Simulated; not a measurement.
Bi:
```
Bi
1.0
    2.26694     1.30882     4.12475
   -2.26694     1.30882     4.12475
    0.00000    -2.61764     4.12475
Bi
2
Direct
  0.23160   0.23160   0.23160
  0.76840   0.76840   0.76840
```

Relaxed with r²SCAN. Special points in fractions of this cell's reciprocal vectors: Γ (0.000, 0.000, 0.000); T (0.500, 0.500, 0.500); H2 (0.766, 0.234, 0.500); H0 (0.500, -0.234, 0.234); L (0.500, 0.000, 0.000); S0 (0.367, -0.367, 0.000); S2 (0.633, 0.000, 0.367); F (0.500, 0.000, 0.500).

### Question
List the band energies nearest the Fermi level at these points for r²SCAN (plane waves, PAW).

### Answer
In eV from the Fermi level; about four levels below and three above (degenerate sets whole), none deeper than 8.9 eV; points with the same levels are listed once.

```csv
k,below,above
Γ,-7.82 -1.79 -1.26 -1.26,2.29 2.87 2.87
T,-0.79 -0.73 -0.73,0.93 0.93 0.95
H2,-4.16 -4.00 -0.79,0.96 5.03 5.06
L,-1.82 -1.50 -0.42 -0.12,0.61 1.29 7.52
S0,-4.41 -2.60 -2.59,2.78 3.03 5.22
F,-4.70 -3.16 -2.92,2.47 4.81 5.66
```

Space group R-3m (A7 (α-As type)). The r²SCAN relaxation kept the symmetry of its start. The Fermi level of a semimetal is unsure by some 0.05 eV on such meshes. Spin–orbit coupling is left out wherever it is not named.

Potentials: the later of the program's two PAW sets.
